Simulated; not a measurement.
CoPdO₂ (R-3m), relaxed with PBEsol (plane waves, PAW): a = b = 2.814 Å, c = 17.636 Å, α = β = 90.00°, γ = 120.00°.

| Item | Value |
|---|---|
| ΔH_f (eV/atom) | -0.88 |
| B₀ by P(V) fit (GPa) | 224 |

**Question.** The same phase is relaxed and computed with r²SCAN in the same code. What are the cell and these values now?

**Answer.** a = 2.8258 Å, b = 2.8258 Å, c = 17.7540 Å, α = 90.00°, β = 90.00°, γ = 120.00°.

- ΔH_f (eV/atom): -1.05
- B₀ by P(V) fit (GPa): 222

Began spin-polarised and lost the moments: CoPdO2, R-3m (Pd on 3a, Co on 3b, O on 6c) with PBEsol; CoPdO2, R-3m (Pd on 3a, Co on 3b, O on 6c) with r²SCAN. All cells were relaxed under the symmetry of their starts (and spin orders); stability against distortions was not tested throughout. No Hubbard U is applied. Scalar-relativistic: spin–orbit coupling is off unless named, which matters more the heavier the elements.

Potentials: the later of the program's two PAW sets.

The program is a plane-wave DFT code.

Formation energies count from the lowest solids of the elements computed at the same level, not from gases.
